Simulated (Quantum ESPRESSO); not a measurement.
# MgH$_{2}$ (changed cell): field gradients at the nuclei

```yaml
crystal:
  lattice:
    - [4.78923, 0.00000, 0.00000]
    - [0.00000, 4.78923, 0.00000]
    - [0.00000, 0.00000, 4.78923]
  atoms:
    - { symbol: Mg, position: [0.50000, 0.50000, 0.00000] }
    - { symbol: Mg, position: [0.00000, 0.50000, 0.50000] }
    - { symbol: Mg, position: [0.00000, 0.00000, 0.00000] }
    - { symbol: Mg, position: [0.50000, 0.00000, 0.50000] }
    - { symbol: H, position: [0.15124, 0.84876, 0.34876] }
    - { symbol: H, position: [0.84876, 0.15124, 0.65124] }
    - { symbol: H, position: [0.34876, 0.15124, 0.84876] }
    - { symbol: H, position: [0.65124, 0.84876, 0.15124] }
    - { symbol: H, position: [0.65124, 0.65124, 0.65124] }
    - { symbol: H, position: [0.34876, 0.34876, 0.34876] }
    - { symbol: H, position: [0.84876, 0.34876, 0.15124] }
    - { symbol: H, position: [0.15124, 0.65124, 0.84876] }
```
The cell was made here from a computed Materials Project entry: H5 and its equivalents moved by 0.04 Å along (-0.58, 0.58, 0.58), space group kept. The parent is MgH2 in Pa-3; whether this form has been observed was not checked. Stability against distortions was not tested.

Principal values are ordered |Vxx| ≤ |Vyy| ≤ |Vzz|, η = (Vxx − Vyy)/Vzz, and C_Q = eQVzz/h is given by its size. Cores are frozen. Against all-electron runs on small test molecules, this scheme's |Vzz| missed by −3 to +1 % on H. Mg had no test against all-electron runs.

Quadrupole moments taken as inputs (sizes, barn, from the tables of PySCF and pymatgen): ²⁵Mg 0.199, ²H 0.00286.

**Question.** What do the calculations give at each independent site (field gradients by a PBE PAW density (pw.x of a modified build of Quantum ESPRESSO, JTH datasets) with the all-electron reconstruction of Petrilli and co-workers, 30 Ha, k-mesh 5×5×5 through Γ)?

**Answer.** 
```csv
site,site symmetry,Vzz (10²¹ V/m²),η_Q,∣C_Q∣ (MHz)
"Mg (atoms 1, 2, 3, 4)",-3,0.87,0.00,4.20 (²⁵Mg)
"H (atoms 5, 6, 7, 8, 9, 10, …)",3,-0.50,0.00,0.034 (²H)
```
